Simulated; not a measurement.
Ca(BC)2 (space group I4/mcm)

```xyz
10
Lattice="-2.6727 2.6727 3.6961 2.6727 -2.6727 3.6961 2.6727 2.6727 -3.6961" Properties=species:S:1:pos:R:3 pbc="T T T"
Ca     0.0000     0.0000     5.5442
Ca     0.0000     0.0000     1.8481
B      1.9321    -0.7406     3.6961
B      0.7406     3.4133     0.0000
B      0.7406     1.9321     3.6961
B      1.9321     0.7406     0.0000
C      1.8196     0.8532     3.6961
C      0.8532     1.8196     0.0000
C     -0.8532     1.8196     3.6961
C      3.5259     0.8532     0.0000
```

The slice is a (-1 -1 2) plane (indices of the conventional cell) through the point (0.139, 0.361, 0.500) (fractional), spanned by u = [111] and v = [1 -1 0] in vectors of this cell: u (5.29 Å) and v (7.56 Å, at 90° to u). It covers one period; positions are fractions (u, v).

The numbers are results of r2SCAN (plane waves to 500 eV, PAW, scalar-relativistic), not measurements. k mesh 9×9×9. These are valence fields of a PAW run, semicore shells included where kept as valence: close to a nucleus they are smooth pseudo fields. Ca(BC)2 was relaxed with its symmetry unable to fall. This structure of Ca(BC)2 comes from the Materials Project and wasn't matched to a measured cell, so whether it has been observed is unchecked.

Problem. The ELF has a maximum in the middle third of the B–C line. Where, and how high?

Solution. 0.93, 0.7 Å from B.

Problem. What is the ELF at the midpoint of the shortest B–C line in this plane (1.53 Å)?

Solution. 0.92.

Problem. What is the valence density on the shortest B–C line in this plane (1.53 Å), at its midpoint?

Solution. 1.46 e/Å³.

Problem. Predict the map of the electron localisation function (ELF) on the slice.

Solution. 
```tsv
v \ u	0.00	0.14	0.27	0.41	0.55	0.68	0.82	0.95
0.88	0.28	0.63	0.65	0.26	0.11	0.61	0.66	0.36
0.75	x	0.75	0.39	0.09	0.21	0.12	0.74	0.11
0.62	0.93	0.70	0.05	0.86	x	0.41	0.47	0.91
0.50	x	0.80	0.18	0.45	0.67	0.05	0.76	x
0.38	0.29	0.40	0.36	0.15	0.08	0.34	0.38	0.33
0.25	0.43	0.85	0.30	0.09	0.21	0.07	0.79	0.61
0.12	0.88	0.74	0.06	0.86	x	0.40	0.55	0.87
0.00	x	0.58	0.17	0.44	0.67	0.05	0.60	x
```

Values: electron localisation function (ELF). Points within 0.3 Å of a nucleus are blanked (x), as the pseudised field means little there.
